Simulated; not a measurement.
**Two-dimensional BiCuP2S6, first-principles data**

BiCuP$_{2}$S$_{6}$:
```yaml
crystal:
  lattice:
    - [6.34294, 0.00000, 0.00000]
    - [-3.17147, 5.49314, 0.00000]
    - [0.00000, 0.00000, 33.00000]
  atoms:
    - { symbol: P, position: [0.00000, 0.00000, 0.53336] }
    - { symbol: S, position: [0.99248, 0.30641, 0.55304] }
    - { symbol: S, position: [0.31394, 0.00752, 0.55304] }
    - { symbol: S, position: [0.69359, 0.68606, 0.55304] }
    - { symbol: Cu, position: [0.33333, 0.66667, 0.54364] }
    - { symbol: Bi, position: [0.66667, 0.33333, 0.49198] }
    - { symbol: P, position: [0.00000, 0.00000, 0.46429] }
    - { symbol: S, position: [0.03094, 0.70907, 0.44696] }
    - { symbol: S, position: [0.67813, 0.96906, 0.44696] }
    - { symbol: S, position: [0.29093, 0.32187, 0.44696] }
```
The layer is periodic in x and y and isolated along z.

Method: DFT-PBE with PAW potentials. Lattice and atoms are relaxed at this level; other levels are named.

Structure:

```
Quantity                                    Result
-------------------------------------  -----------
In-plane lattice                       a = 6.343 Å
Distance between the outermost nuclei       3.50 Å
```

Electronic structure:

```
Quantity                                                                                                                                   Result
---------------------------------------------------------------------------------------  --------------------------------------------------------
Band gap                                                                                                                       2.07 eV (indirect)
Valence-band maximum                                                                         off the standard path, at k = (-0.031, 0.271, 0.000)
Conduction-band minimum                                                                                                                      at K
Ionisation potential (Kohn–Sham)                                                         5.92 from the upper, 6.19 eV from the lower vacuum level
Electron affinity (Kohn–Sham)                                                            3.85 from the upper, 4.12 eV from the lower vacuum level
Electron effective mass, in the valley at K                                                                                               0.61 mₑ
Hole effective mass, in the valley off the standard path, at k = (-0.031, 0.271, 0.000)                            3.3 along x, 0.90 along y (mₑ)
Step of the vacuum level across the layer                                                                                                 0.27 eV
Gap with spin–orbit coupling                                                                                                              1.52 eV
```

Space group P3 (polar CuInP2S6-type). The layer was typed in or built on a layer type; whether it exists free-standing was not checked. The cell was relaxed with PBE under the symmetry of its start; its stability against distortions is not shown here. The run is not spin-polarised. Spin–orbit coupling is left out wherever it is not named.

Potentials: the later of the program's two PAW sets.
